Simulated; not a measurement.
WN:
```cif
data_NW
_chemical_formula_sum 'N1 W1'
_space_group_name_H-M_alt 'P 1'
_space_group_IT_number 1
_cell_length_a 2.82642
_cell_length_b 2.82642
_cell_length_c 2.85960
_cell_angle_alpha 90.000
_cell_angle_beta 90.000
_cell_angle_gamma 120.000
loop_
_space_group_symop_operation_xyz
  'x, y, z'
loop_
_atom_site_label
_atom_site_type_symbol
_atom_site_fract_x
_atom_site_fract_y
_atom_site_fract_z
_atom_site_occupancy
N1 N 0.00000 0.00000 0.00000 1
W1 W 0.33333 0.66667 0.50000 1
```

Relaxed with LDA.

Problem. Decompose the optical modes at the zone centre into irreducible representations, and say which are infrared and Raman allowed.

Solution. Point group -6m2: Γ_opt = A2'' + E'. Infrared: A2'', E'. Raman: E'.

Problem. Assign frequencies (DFPT, the unnamed program at the LDA level (PAW)).

Solution. E' 478, A2'' 492 cm⁻¹.

Space group P-6m2. The workflow started from an entry of the Crystallography Open Database (COD), which files this formula under 2 space groups. Whether it is the stable phase at ambient conditions was not checked. The cell was relaxed with LDA under the symmetry of its start; its stability against distortions is not shown here. The run is not spin-polarised. With an odd number of electrons in the cell and no spin polarisation, the count alone makes it a metal. As this level gives no gap, phonon frequencies hold no LO–TO term and depend on the k-mesh and smearing (Fermi–Dirac, 0.1 eV here). Scalar-relativistic: spin–orbit coupling is off unless named, which matters more the heavier the elements.

Potentials: the earlier of the program's two PAW sets. The files were generated under PBE; for other functionals the program regenerates the frozen cores, and for LDA and PBEsol the local potential too.
